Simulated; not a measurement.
Problem. Each is relaxed and computed with plane-wave PAW PBE. Which is the only metal?
(A) MnF2, rutile
(B) GeS, P4/nmm (Ge on 2c, S on 2a)
(C) SiGe, Pmma (Si on 2e, Si on 2f, Ge on 2e, Ge on 2f)
(D) MnGe2, fluorite or antifluorite type

Solution. D, MnGe2, fluorite or antifluorite type. MnGe2: metal; MnF2: gap 2.24 eV (indirect); GeS: gap 0.53 eV (indirect); SiGe: gap 0.37 eV (indirect). Spin orders computed, not proven ground states: MnGe2, fluorite or antifluorite type ferromagnetic; MnF2, rutile antiferromagnetic. Constructed cells (a structure type filled with these elements, in neither database checked): MnGe2, fluorite or antifluorite type; GeS, P4/nmm (Ge on 2c, S on 2a). Typed or built starts, not in the databases checked: SiGe, Pmma (Si on 2e, Si on 2f, Ge on 2e, Ge on 2f). Weakly bound layers, chains or molecules computed without a dispersion correction, so cells and soft constants are ill determined: GeS, P4/nmm (Ge on 2c, S on 2a). All cells were relaxed under the symmetry of their starts (and spin orders); stability against distortions was not tested throughout. No Hubbard U is applied. Scalar-relativistic: spin–orbit coupling is off unless named, which matters more the heavier the elements.

Potentials: the later of the program's two PAW sets.
